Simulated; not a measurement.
# How far is this SiGe₄ from the hull?

All numbers below come from DFT PBE, scalar-relativistic, plane waves, PAW. Settings: cutoff 420 eV, Γ-centred meshes spaced at most about 0.3 Å⁻¹, and about 0.25 Å⁻¹ or finer for metals (2π included), Gaussian smearing. No spin polarisation.

The zero of energy is the elements' standard structures at the same level; no fitted shifts are applied.

All energies are static (0 K, no zero-point motion).

The competitors are the elements and 3 reference phases of this chemical system (from databases or known types: Si7Ge, SiGe, SiGe2), relaxed at the same level; other known phases may be missing.

The candidate was reached from: Si/Ge ordered on a cell of Si.

```cif
data_structure
_symmetry_space_group_name_H-M 'P6/mmm'
_symmetry_Int_Tables_number 191
_cell_length_a 2.8404
_cell_length_b 2.8404
_cell_length_c 13.2367
_cell_angle_alpha 90.000
_cell_angle_beta 90.000
_cell_angle_gamma 120.000
_cell_volume 92.48
loop_
_atom_site_label
_atom_site_type_symbol
_atom_site_symmetry_multiplicity
_atom_site_Wyckoff_symbol
_atom_site_fract_x
_atom_site_fract_y
_atom_site_fract_z
_atom_site_occupancy
Si1 Si 1 b 0.00000 0.00000 0.50000 1
Ge1 Ge 2 e 0.00000 0.00000 0.69350 1
Ge2 Ge 2 e 0.00000 0.00000 0.89769 1
```

**Question.** Is it stable, and against what?

**Answer.** Not stable. Its formation energy is 0.285 eV/atom. The lowest competing mixture at this composition is this:

```
phase  space group   source  share of atoms  ΔE_f (eV/atom)
   Si            -  element          0.2000         -0.0007
   Ge            -  element          0.8000         -0.0032
```

The lowest database cells of Si (-0.0007) and Ge (-0.0032) lie slightly below the reference, hence the non-zero entries.

The mixture lies at -0.003 eV/atom, and the candidate lies 0.29 eV/atom above it. The candidate matches no cell in the subsets of the Crystallography Open Database and the Materials Project at hand. A phase this far over the hull is unlikely to be made.
